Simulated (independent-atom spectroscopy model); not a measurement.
Angle-resolved photoemission from 4.2 nm Nb₂O₅ on Si

Calculated: angle-resolved photoelectron peak ratio of a uniform film on a substrate, with effective attenuation lengths from TPP-2M inelastic mean free paths (nominal band gaps) corrected for elastic scattering by the single-scattering albedo, Dirac-Hartree-Slater cross sections, magic-angle geometry in the dipole approximation. Angles are from the surface normal. Film Nb₂O₅ (4.32 g/cm³) on Si (2.33 g/cm³), photon energy 5414.7 eV, peaks Nb 2p3/2 (film) and Si 1s (substrate).

Attenuation lengths: 4.59 nm for the film peak in the film, 5.28 nm for the substrate peak in the film and 6.42 nm in the substrate.

The ratio is R = R∞·[1 − exp(−d/(L_f cos θ))]/exp(−d/(L_s cos θ)), with L_f and L_s the first two lengths and R∞ = 0.8261 the ratio of the bulk signals, which holds the third.

| emission angle (°) | film/substrate ratio |
| --- | --- |
| 0 | 1.10 |
| 10 | 1.12 |
| 20 | 1.20 |
| 30 | 1.35 |
| 40 | 1.63 |
| 45 | 1.85 |
| 50 | 2.16 |
| 55 | 2.64 |
